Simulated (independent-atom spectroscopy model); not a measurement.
# ThIr₂: neutron scattering length density

Material: ThIr₂, density 18.348 g/cm³ (from a cell in the Crystallography Open Database). Computed from tabulated neutron scattering lengths and cross sections; absorption goes as the wavelength, and magnetic scattering is left out. The compound holds a resonant absorber, so the scattering length and the 1/v rule are uncertain.

Wavelength 1.798 Å.

* Scattering length density: 5.65 × 10⁻⁶ Å⁻²
* Absorption coefficient: 15.4 cm⁻¹
* Incoherent coefficient: 0 cm⁻¹
* N × coherent cross section (no crystal structure): 0.745 cm⁻¹
* 1/e length, absorption and incoherent: 0.651 mm
* X-ray scattering length density at Cu Kα (rₑNΣf₁, Henke): 117 × 10⁻⁶ Å⁻²
